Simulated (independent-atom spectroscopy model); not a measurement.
Model calculation of the refractive index n = 1 − δ + i β from Henke atomic scattering factors, independent atoms; the tables cover 30 eV to 30 keV.

The intended calculation: NdSi₃Rh, density 6.278 g/cm³, photon energy 12398.4 eV.

Question: This was typed. What does the program do?

```yaml
formula: NdSi3Rh
density: 0.6278   # g/cm3
photon_energy: 12398.4   # eV
```

Answer: It runs and returns δ = 7.520e-07, β = 3.991e-08. The density was typed ten times too small, and δ and β scale with it. The sound input gives δ = 7.520e-06 and β = 3.991e-07.
